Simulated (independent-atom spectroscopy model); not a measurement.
# Angle-resolved photoemission from 2 nm MgO on GaAs

Model calculation of the angle-resolved photoelectron peak ratio of a uniform film on a substrate, with effective attenuation lengths from TPP-2M inelastic mean free paths (nominal band gaps) corrected for elastic scattering by the single-scattering albedo, Dirac-Hartree-Slater cross sections, magic-angle geometry in the dipole approximation. Angles are from the surface normal. Film MgO (3.35 g/cm³) on GaAs (5.32 g/cm³), photon energy 1486.7 eV, peaks Mg 1s (film) and Ga 2p3/2 (substrate).

Attenuation lengths: 0.560 nm for the film peak in the film, 0.944 nm for the substrate peak in the film and 0.826 nm in the substrate.

The ratio is R = R∞·[1 − exp(−d/(L_f cos θ))]/exp(−d/(L_s cos θ)), with L_f and L_s the first two lengths and R∞ = 0.8237 the ratio of the bulk signals, which holds the third.

| emission angle (°) | film/substrate ratio |
| --- | --- |
| 0 | 6.67 |
| 10 | 6.90 |
| 20 | 7.68 |
| 30 | 9.37 |
| 40 | 13.0 |
| 45 | 16.4 |
| 50 | 22.2 |
| 55 | 33.1 |
